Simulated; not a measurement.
## Screening candidate structures of TaH4

Theory: DFT PBE, scalar-relativistic, plane waves, PAW. The screen uses 420 eV, coarse Γ-centred meshes (up to 0.6 Å⁻¹ on the start cell), Gaussian smearing of 0.15 eV, tolerances of 0.08 eV/Å and 0.8 GPa and 16 steps at most, with the symmetry of each start kept. No spin polarisation. Energies are free energies per atom, good to about 0.1 eV/atom between metallic cells, end volumes are rough, and groups of ends are read at 0.1 Å.

The candidates are structure types from databases with the species swapped, elements ordered on the sites of database types, cells proposed by chemical analogy and random cells on Wyckoff sites, with guessed sizes.

| # | made from | sites | V start (Å³/atom) |
| --- | --- | --- | --- |
| 1 | proposed by analogy (I4/mmm) | Ta 2a; H 4e, 4c | 9.1 |
| 2 | ordering on the Nb type (I4/mmm) | Ta 2a; H 4e, 4e | 9.6 |
| 3 | random sites (Pm-3m) | Ta 1b; H 1a, 3d | 10.0 |
| 4 | random sites (P6_3mc) | Ta 2b; H 2b, 6c | 9.4 |
| 5 | random sites (P4mm) | Ta 1b, 1a; H 4f, 2c, 1b, 1a | 11.8 |
| 6 | PbF4 cell (I4/mmm) | Ta 2a; H 4e, 4c | 8.9 |
| 7 | random sites (P6_3/mmc) | Ta 2d; H 2b, 4e, 2a | 9.8 |
| 8 | random sites (F-43m) | Ta 4d; H 16e | 10.9 |
| 9 | TiI4 cell (C2/c) | Ta 4e; H 8f, 8f | 9.8 |
| 10 | random sites (R-3m) | Ta 3a; H 6c, 6c | 10.2 |
| 11 | proposed by analogy (R-3m) | Ta 3a; H 6c, 6c | 8.9 |
| 12 | random sites (Immm) | Ta 2c; H 8l | 10.2 |
| 13 | random sites (P4_2/nmc) | Ta 2a; H 4d, 4d | 11.3 |
| 14 | ordering on the Cu type (I4/m) | Ta 2b; H 8h | 9.6 |
| 15 | random sites (Im-3m) | Ta 2a; H 8c | 11.8 |
| 16 | ordering on the Hg type (C2/m) | Ta 2b; H 4i, 4i | 9.6 |
| 17 | random sites (I4mm) | Ta 2a; H 4b, 4b | 9.8 |
| 18 | random sites (Cmcm) | Ta 4a; H 8g, 8f | 9.5 |
| 19 | ordering on the Re type (R-3m) | Ta 3b; H 6c, 6c | 9.6 |
| 20 | CrB4 cell (Immm) | Ta 2a; H 8l | 8.3 |
| 21 | random sites (P-1) | Ta 1a; H 1f, 1g, 1c, 1e | 11.2 |
| 22 | random sites (I4_1/amd) | Ta 4a; H 16f | 11.8 |
| 23 | proposed by analogy (P6_3/mmc) | Ta 2c; H 4e, 4f | 9.1 |
| 24 | proposed by analogy (I4/mmm) | Ta 2a; H 4e, 4d | 9.1 |
| 25 | random sites (I-4m2) | Ta 2b; H 4f, 2d, 2c | 11.8 |
| 26 | random sites (P6/mmm) | Ta 1a; H 3g, 1b | 10.9 |
| 27 | random sites (P4_2/mnm) | Ta 2a; H 8j | 10.7 |
| 28 | ordering on the Mg type (I4/m) | Ta 2a; H 8h | 9.6 |
| 29 | LaAl4 cell (I4/mmm) | Ta 2a; H 4e, 4d | 10.8 |
| 30 | proposed by analogy (I-43m) | Ta 2a; H 8c | 9.1 |
| 31 | random sites (P4/mmm) | Ta 1b; H 2h, 2f | 11.2 |
| 32 | proposed by analogy (P-3m1) | Ta 1a; H 2c, 2d | 9.0 |
| 33 | random sites (I4/mmm) | Ta 2b; H 8h | 9.3 |
| 34 | ordering on the Ta type (Fmmm) | Ta 4a; H 8i, 8i | 9.6 |
| 35 | TiF4 cell (P1) | Ta 1a, 1a; H 1a, 1a, 1a, 1a, 1a, 1a, 1a, 1a | 11.3 |
| 36 | random sites (P-6m2) | Ta 1a; H 1c, 2g, 1b | 11.7 |
| 37 | random sites (P6/mmm) | Ta 1b; H 3g, 1a | 10.9 |
| 38 | FeCl4 cell (Cmmm) | Ta 2c; H 4j, 4g | 9.3 |
| 39 | ordering on the Hf type (Fmmm) | Ta 4b; H 8i, 8i | 9.6 |
| 40 | TaTe4 cell (P4/mcc) | Ta 2a; H 8m | 9.4 |
| 41 | Nb4Pd cell (Fmmm) | Ta 4a; H 8i, 8i | 10.5 |
| 42 | NbBr4 cell (C2/m) | Ta 4g; H 4i, 8j, 4i | 9.0 |
| 43 | ScAg4 cell (I4/m) | Ta 2a; H 8h | 8.4 |
| 44 | CrB4 cell (Pnnm) | Ta 2a; H 4g, 4g | 8.2 |
| 45 | random sites (P4/mmm) | Ta 1a; H 1c, 2h, 1d | 10.4 |

Q: Which candidates end lowest after the short relaxation, and how do the others rank?

A: The lowest end has space group C2/m (No. 12) and 11.9 Å³/atom; only candidate 16 reaches it. The lowest start before relaxing, candidate 32, ends close behind. 13 other ends lie within 0.1 eV/atom of it, so the top isn't resolved yet.

| # | E start (eV/atom) | E end (eV/atom) | end group | V end (Å³/atom) | finished | same end as |
| --- | --- | --- | --- | --- | --- | --- |
| 16 | 2.03 | 0.00 | C2/m | 11.9 | yes | - |
| 42 | 0.92 | 0.01 | C2/m | 7.7 | stopped early | - |
| 9 | 0.65 | 0.01 | C2/c | 8.0 | yes | - |
| 35 | 0.47 | 0.01 | P-1 | 8.5 | yes | - |
| 14 | 0.65 | 0.02 | I4/m | 6.0 | yes | - |
| 13 | 0.94 | 0.03 | I4/mmm | 8.9 | stopped early | - |
| 32 | 0.17 | 0.03 | P-3m1 | 10.3 | stopped early | - |
| 22 | 1.13 | 0.04 | I4_1/amd | 8.7 | yes | - |
| 11 | 0.58 | 0.04 | R-3m | 10.0 | stopped early | - |
| 28 | 0.61 | 0.05 | I4/m | 6.0 | yes | 14 |
| 43 | 0.37 | 0.05 | I4/m | 6.0 | yes | 14 |
| 23 | 0.72 | 0.07 | P6_3/mmc | 10.5 | stopped early | - |
| 4 | 0.66 | 0.07 | P6_3mc | 5.9 | yes | - |
| 38 | 0.96 | 0.08 | Cmmm | 6.7 | stopped early | - |
| 40 | 0.25 | 0.08 | P4/mcc | 16.5 | yes | - |
| 17 | 0.84 | 0.10 | I4/mmm | 8.2 | stopped early | - |
| 12 | 0.68 | 0.18 | Immm | 6.0 | stopped early | - |
| 20 | 0.44 | 0.19 | Immm | 6.2 | yes | - |
| 10 | 0.58 | 0.19 | R-3m | 6.3 | yes | - |
| 18 | 0.79 | 0.21 | Cmmm | 6.0 | yes | - |
| 44 | 0.49 | 0.21 | Pnnm | 6.4 | yes | - |
| 8 | 1.11 | 0.22 | F-43m | 5.8 | yes | - |
| 27 | 0.88 | 0.24 | P4_2/mnm | 6.7 | yes | - |
| 33 | 1.27 | 0.25 | I4/mmm | 6.6 | yes | - |
| 30 | 0.35 | 0.26 | Im-3m | 8.1 | yes | - |
| 15 | 0.58 | 0.26 | Im-3m | 8.1 | yes | 30 |
| 21 | 1.13 | 0.28 | P2/m | 6.4 | yes | - |
| 37 | 0.63 | 0.33 | P6/mmm | 8.9 | yes | - |
| 36 | 0.87 | 0.38 | P-6m2 | 10.0 | yes | - |
| 2 | 0.87 | 0.38 | I4/mmm | 8.0 | yes | - |
| 34 | 1.73 | 0.38 | Fmmm | 12.3 | stopped early | - |
| 39 | 1.73 | 0.38 | Fmmm | 12.3 | stopped early | 34 |
| 41 | 1.61 | 0.38 | Fmmm | 12.0 | stopped early | 34 |
| 24 | 0.89 | 0.40 | I4/mmm | 5.7 | yes | - |
| 19 | 1.71 | 0.43 | R-3m | 9.1 | yes | - |
| 6 | 0.64 | 0.45 | I4/mmm | 7.2 | yes | - |
| 31 | 1.27 | 0.48 | P4/mmm | 5.9 | yes | - |
| 1 | 0.58 | 0.49 | I4/mmm | 7.3 | yes | 6 |
| 29 | 1.35 | 0.54 | I4/mmm | 6.1 | yes | - |
| 7 | 1.54 | 0.54 | P6_3/mmc | 8.9 | yes | - |
| 25 | 1.41 | 0.56 | I-4m2 | 7.0 | yes | - |
| 5 | 1.76 | 0.59 | P4mm | 8.5 | stopped early | - |
| 45 | 1.56 | 0.67 | P4/mmm | 8.0 | stopped early | - |
| 3 | 1.33 | 0.75 | Pm-3m | 5.9 | yes | - |
| 26 | 1.40 | 0.91 | P6/mmm | 6.1 | yes | - |

Energies count from the lowest end; groups are read at 0.1 Å. Cells stopped early, at the step cap or the time limit, are upper bounds. Ends are matched loosely, so a merged end can be a slightly distorted copy, and ends listed apart can be strained forms of one structure.

No dispersion correction is applied, so the spacing and binding between layers, chains or molecules are poorly described (C2/m), and this can change margins and order among such cells. These runs have no spin–orbit coupling, which can matter for Ta. With hydrogen, zero-point motion can shift such differences by 10 meV/atom or more. The runs shown took about 5.7 CPU minutes on AMD EPYC 9R45 96-Core Processor (Zen 5), a shared host. Some candidate types were left out of the draw beforehand, so a known form may be missing.
